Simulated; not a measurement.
A run. Input:

Input:
```yaml
crystal:
  lattice:
    - [3.957, 0.0, 0.0]
    - [0.0, 3.957, 0.0]
    - [0.0, 0.0, 5.109]
  atoms:
    - { symbol: N, position: [0.098, 0.098, 0.0] }
    - { symbol: N, position: [0.598, 0.402, 0.5] }
    - { symbol: N, position: [0.402, 0.598, 0.5] }
    - { symbol: N, position: [0.902, 0.902, 0.0] }
kpoints:
  mp_grid: { grid: [6, 6, 5] }
basis: { xc_grid: 2 }
hamiltonian:
  xc: lda
  pseudopotentials: { kind: paw }
scf:
  occupations: { method: gaussian, width: 0.05 }
relax:
  f_tol: 0.02
  max_steps: 150
  cell: {}
output: { eigenvalues: true }
```

Output (shortened):

```
Pseudopotential: N, paw, valence charge 5
Functional definition: SPW92
Crystal: 4 atoms, lattice volume = 79.996 Å³
Basis set: ecut = 420 eV, 1593 PW (Γ), exchange–correlation on 54×54×72 points (8 copies of the dense FFT grid, shifted against one another)
Bands: 14, of which v1, the nominal top of the filled ones, is band 10 counted from 1 (9 counted from 0)
Symmetry: 16 space group operations
Space group: P42/mnm (ITA 136), of the structure as read, at distance tolerance 4.3e-5 Å
k-points: 30 of 180
SCF 1 converged in 6 iterations: F = -1494.540866 eV  dr2 = 1.14e-10
relax step   1: F+E_penalty+E_count = -1494.54086553 eV  Δ(F+E_penalty+E_count) = +0.000e0 eV  max|allowed force component| = 3.239e-1 eV/Å  Δτ_max = 0.0000 Å  P = -1.200 GPa  Ω = 79.996 Å³  (6 SCF iters, dr2 threshold 1.00e-7 eV, accepted)
Crystal: 4 atoms, lattice volume = 76.640 Å³
Basis set: ecut = 420 eV, 1545 PW (Γ), exchange–correlation on 54×54×72 points (8 copies of the dense FFT grid, shifted against one another)
SCF 2 converged in 5 iterations: F = -1494.562782 eV  dr2 = 1.54e-8
relax step   2: F+E_penalty+E_count = -1494.56278224 eV  Δ(F+E_penalty+E_count) = -2.192e-2 eV  max|allowed force component| = 4.908e-2 eV/Å  Δτ_max = 0.0060 Å  P = -0.139 GPa  Ω = 76.640 Å³  energy of the carried Pulay correction = +1.239e-2 eV  (5 SCF …
Crystal: 4 atoms, lattice volume = 74.049 Å³
Basis set: ecut = 420 eV, 1449 PW (Γ), exchange–correlation on 54×54×72 points (8 copies of the dense FFT grid, shifted against one another)
SCF 3 converged in 5 iterations: F = -1494.574868 eV  dr2 = 1.21e-8
relax step   3: F+E_penalty+E_count = -1494.57486764 eV  Δ(F+E_penalty+E_count) = -1.209e-2 eV  max|allowed force component| = 5.756e-2 eV/Å  Δτ_max = 0.0065 Å  P = +0.109 GPa  Ω = 74.049 Å³  energy of the carried Pulay correction = +2.232e-2 eV  (5 SCF …
Crystal: 4 atoms, lattice volume = 73.836 Å³
SCF 4 converged in 3 iterations: F = -1494.575775 eV  dr2 = 9.04e-8
relax step   4: F+E_penalty+E_count = -1494.57577466 eV  Δ(F+E_penalty+E_count) = -9.070e-4 eV  max|allowed force component| = 4.821e-3 eV/Å  Δτ_max = 0.0010 Å  P = +0.009 GPa  Ω = 73.836 Å³  energy of the carried Pulay correction = +2.315e-2 eV  (3 SCF …
Crystal: 4 atoms, lattice volume = 73.836 Å³
SCF 5 converged in 5 iterations: F = -1494.559616 eV  dr2 = 1.15e-11
relax step   5: F+E_penalty+E_count = -1494.55961596 eV  Δ(F+E_penalty+E_count) = +1.616e-2 eV  max|allowed force component| = 1.630e-3 eV/Å  Δτ_max = 0.0000 Å  P = -0.337 GPa  Ω = 73.836 Å³  stress off target by 3.68e-1 GPa  SCF on the basis re-selected at …
Crystal: 4 atoms, lattice volume = 70.128 Å³
Basis set: ecut = 420 eV, 1393 PW (Γ), exchange–correlation on 54×54×72 points (8 copies of the dense FFT grid, shifted against one another)
SCF 6 converged in 5 iterations: F = -1494.577070 eV  dr2 = 2.04e-8
relax step   6: F+E_penalty+E_count = -1494.57706975 eV  Δ(F+E_penalty+E_count) = -1.745e-2 eV  max|allowed force component| = 2.114e-3 eV/Å  Δτ_max = 0.0121 Å  P = -0.001 GPa  Ω = 70.128 Å³  energy of the carried Pulay correction = +1.327e-2 eV  (5 SCF …
Crystal: 4 atoms, lattice volume = 70.128 Å³
SCF 7 converged in 5 iterations: F = -1494.565579 eV  dr2 = 5.32e-12
relax step   7: F+E_penalty+E_count = -1494.56557936 eV  Δ(F+E_penalty+E_count) = +1.149e-2 eV  max|allowed force component| = 4.492e-3 eV/Å  Δτ_max = 0.0000 Å  P = -0.135 GPa  Ω = 70.128 Å³  stress off target by 1.72e-1 GPa  SCF on the basis re-selected at …
Crystal: 4 atoms, lattice volume = 69.088 Å³
Basis set: ecut = 420 eV, 1337 PW (Γ), exchange–correlation on 54×54×72 points (8 copies of the dense FFT grid, shifted against one another)
SCF 8 converged in 5 iterations: F = -1494.570162 eV  dr2 = 3.22e-9
relax step   8: F+E_penalty+E_count = -1494.57016194 eV  Δ(F+E_penalty+E_count) = -4.583e-3 eV  max|allowed force component| = 9.217e-4 eV/Å  Δτ_max = 0.0042 Å  P = -0.017 GPa  Ω = 69.088 Å³  energy of the carried Pulay correction = +3.994e-3 eV  (5 SCF …
Crystal: 4 atoms, lattice volume = 69.088 Å³
SCF 9 converged in 5 iterations: F = -1494.566353 eV  dr2 = 7.00e-13
relax step   9: F+E_penalty+E_count = -1494.56635264 eV  Δ(F+E_penalty+E_count) = +3.809e-3 eV  max|allowed force component| = 9.780e-5 eV/Å  Δτ_max = 0.0000 Å  P = -0.051 GPa  Ω = 69.088 Å³  stress off target by 7.63e-2 GPa  SCF on the basis re-selected at …
Crystal: 4 atoms, lattice volume = 68.624 Å³
SCF 10 converged in 5 iterations: F = -1494.568202 eV  dr2 = 9.22e-10
relax step  10: F+E_penalty+E_count = -1494.56820227 eV  Δ(F+E_penalty+E_count) = -1.850e-3 eV  max|allowed force component| = 4.235e-3 eV/Å  Δτ_max = 0.0029 Å  P = -0.020 GPa  Ω = 68.624 Å³  energy of the carried Pulay correction = +1.709e-3 eV  (5 SCF …
Crystal: 4 atoms, lattice volume = 68.624 Å³
Basis set: ecut = 420 eV, 1337 PW (Γ), exchange–correlation on 50×50×72 points (8 copies of the dense FFT grid, shifted against one another)
SCF 11 converged in 4 iterations: F = -1494.566495 eV  dr2 = 1.49e-11
relax step  11: F+E_penalty+E_count = -1494.56649480 eV  Δ(F+E_penalty+E_count) = +1.707e-3 eV  max|allowed force component| = 5.369e-3 eV/Å  Δτ_max = 0.0000 Å  P = -0.029 GPa  Ω = 68.624 Å³  stress off target by 4.82e-2 GPa  SCF on the basis re-selected at …
SCF converged after 4 iterations
Stability not checked: this state was not tested for a lower state beside it, because too few of the mixer's solves of this state at the end of the SCF gave a …
Free energy (F): -1494.566495 eV
Harris-Foulkes:  -1494.566495 eV  (|F-HF|=6.59e-12)
Internal energy: -1494.566495 eV  (E = F + TS)
E sigma→0 (E₀):  -1494.566495 eV
Fermi energy:    -1.062078 eV
--- Per-component energies (eV) ---
  E_band       = -188.518160
  E_kinetic    = 500.266352
  E_local      = -1326.568107  (includes V_loc(G=0)·N_el)
  E_nonlocal   = 198.224965
  E_hartree    = 404.158555
  E_xc         = -225.322071
  E_vxc        = -287.443367  (∫ρ·V_xc dr)
  E_paw        = -472.960345  (= ΣΔE_a)
  E_vpaw       = -81.315490  (= ΣTr[D̂ρ^β])
  E_aug_tail   = 0.000338  (compensation charges beyond the density's cutoff)
  E_ewald      = -572.686359
  E_core_change = 0.320176  (= ΣΔE_core)
  E_smearing   =  0.000000  (= −TS)
  E_closure    =  0.000000  (closes the sum)
  Σ components = -1494.566495   (vs F -1494.566495, Δ=0.00e0)
--- Forces (eV/Å), atoms counted from 1 ---
  atom   1  N     -0.00536946    -0.00536946     0.00000000
  atom   2  N     -0.00536946     0.00536946     0.00000000
  atom   3  N      0.00536946    -0.00536946     0.00000000
  atom   4  N      0.00536946     0.00536946     0.00000000
  max |Σ_I F_I| component: 2.78e-17 eV/Å
--- Stress (GPa, compression-positive) ---
       -0.048179       0.000000       0.000000
        0.000000      -0.048179       0.000000
        0.000000       0.000000       0.009858
  P = ⅓ Tr σ = -0.0288 GPa (-0.288 kbar)
--- Band table (eV; the first three rows and the last of 30) ---
  k-point 0: bands = ["-22.6046", "-22.4418", "-7.2762", "-7.2762", "-6.8326", "-5.9207", "-5.7031", "-5.7031", "-5.5836", "-4.5980", "2.0326", "3.3317", "3.9558", "3.9558"]
  k-point 1: bands = ["-22.5890", "-22.4570", "-7.2628", "-7.2628", "-6.8137", "-6.2112", "-5.7215", "-5.7215", "-5.2798", "-4.6164", "2.1403", "3.1878", "3.9559", "3.9559"]
  k-point 2: bands = ["-22.5481", "-22.4977", "-7.2409", "-7.2409", "-6.7311", "-6.5321", "-5.7519", "-5.7519", "-4.9310", "-4.7092", "2.4353", "2.8332", "3.9539", "3.9539"]
  k-point 29: bands = ["-22.4540", "-22.4540", "-8.0583", "-8.0583", "-6.5265", "-6.5265", "-6.1215", "-6.1215", "-4.1573", "-4.1573", "3.3303", "3.3303", "4.8518", "4.8518"]
--- Relaxed structure (7 steps of the walk, 7 accepted, 4 SCFs on fresh bases) ---
  F+E_penalty+E_count = -1494.56649480 eV   max|allowed force component| = 5.369e-3 eV/Å   (the final SCF, on the basis selected at the relaxed cell)
  cell:  # Å, volume = 68.6238 Å³
    - [3.7229911583087794, 0.0, 0.0]
    - [0.0, 3.7229911583087794, 0.0]
    - [0.0, 0.0, 4.950976448013716]
  atoms:
    - { symbol: N, position: [0.10385471389677818, 0.10385471389677818, 0.0] }
    - { symbol: N, position: [0.6038547138967781, 0.3961452861032219, 0.5] }
    - { symbol: N, position: [0.3961452861032219, 0.6038547138967781, 0.5] }
    - { symbol: N, position: [0.8961452861032219, 0.8961452861032219, 0.0] }
```

Cost: very roughly 23 core-seconds on shared cores.

Space group P4_2/mnm. The start of the workflow was typed in or built on a structure type; the Crystallography Open Database copy checked does not list it. It is not the usual solid phase (space group No. 205). Symmetry was held in the LDA relaxation; whether a distortion lowers the energy is not shown. The substance is a gas or liquid at ambient conditions. A crystal of weakly bound units computed without a dispersion correction: the cell and the soft elastic constants depend strongly on that.

Potentials: the later of the program's two PAW sets.

The program is a plane-wave DFT code.
